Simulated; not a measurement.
Ni₂Si (Co2Si type, space group Pnma)

```yaml
crystal:
  lattice:
    - [5.02104, 0.00000, 0.00000]
    - [0.00000, 3.73092, 0.00000]
    - [0.00000, 0.00000, 7.07625]
  atoms:
    - { symbol: Ni, position: [0.54061, 0.25000, 0.79603] }
    - { symbol: Ni, position: [0.04061, 0.25000, 0.70397] }
    - { symbol: Ni, position: [0.45939, 0.75000, 0.20397] }
    - { symbol: Ni, position: [0.95939, 0.75000, 0.29603] }
    - { symbol: Ni, position: [0.16949, 0.25000, 0.06035] }
    - { symbol: Ni, position: [0.66949, 0.25000, 0.43965] }
    - { symbol: Ni, position: [0.83051, 0.75000, 0.93965] }
    - { symbol: Ni, position: [0.33051, 0.75000, 0.56035] }
    - { symbol: Si, position: [0.71303, 0.25000, 0.11460] }
    - { symbol: Si, position: [0.21303, 0.25000, 0.38540] }
    - { symbol: Si, position: [0.28697, 0.75000, 0.88540] }
    - { symbol: Si, position: [0.78697, 0.75000, 0.61460] }
```

The slice is a (001) plane (indices of the conventional cell) through the point (0.787, 0.750, 0.615) (fractional), spanned by u = [010] and v = [100] in vectors of this cell: u (3.73 Å) and v (5.02 Å, at 90° to u). It covers one period; positions are fractions (u, v).

Computed with PBE (plane waves to 420 eV, PAW, scalar-relativistic). k mesh 8×10×6. These are valence fields of a PAW run, semicore shells included where kept as valence: close to a nucleus they are smooth pseudo fields. Ni2Si is run without spin polarisation. Ni2Si was relaxed with its symmetry unable to fall. Relaxed Ni2Si has the space group of a phase filed in the COD or a table of measured cells, and wasn't matched to it further. The PAW data are the program's earlier set.

Task: Predict the map of the electrostatic potential energy of an electron, from the cell's mean on the slice.

Result: 
```
|xxxxxxxx0055777777775500xxxxxx|
|xxxxxxxx2266666666666622xxxxxx|
|xxxxxx00556666666666665500xxxx|
|000011557777776666777777551100|
|112244778888777777778888774422|
|xxxx005588888888888888885500xx|
|xxxxxxxx6688999999998866xxxxxx|
|xxxxxxxx5588999999998855xxxxxx|
|xxxxxxxx4488999999998844xxxxxx|
|xxxxxxxx4488888888887744xxxxxx|
|xxxxxxxx5577666666667755xxxxxx|
|xxxxxx44665522xxxx22556644xxxx|
|223355665500xxxxxxxx0055665533|
|6666777744xxxxxxxxxxxx44777766|
|5555666633xxxxxxxxxxxx33666655|
|0000114433xxxxxxxxxxxx33441100|
|xxxxxx002200xxxxxxxx002200xxxx|
|xxxxxxxx1133330000333311xxxxxx|
|xxxxxxxx0044666666664400xxxxxx|
|xxxxxxxxxx557777777744xxxxxxxx|
```
Scale: ten equal steps from 2.00 (start of '0') to 10.08 (end of '9'), in the order '0123456789'. Values: electrostatic potential energy of an electron, from the cell's mean, in eV. The map has 15 points along u (two characters each, u = 0 at the left) and 20 along v (v = 0 in the bottom row). Points within 1 Å of a nucleus are blanked (x), as the pseudised field means little there. Values under 2 eV are set to 2. The zero, the cell's mean, hangs on the PAW cores.
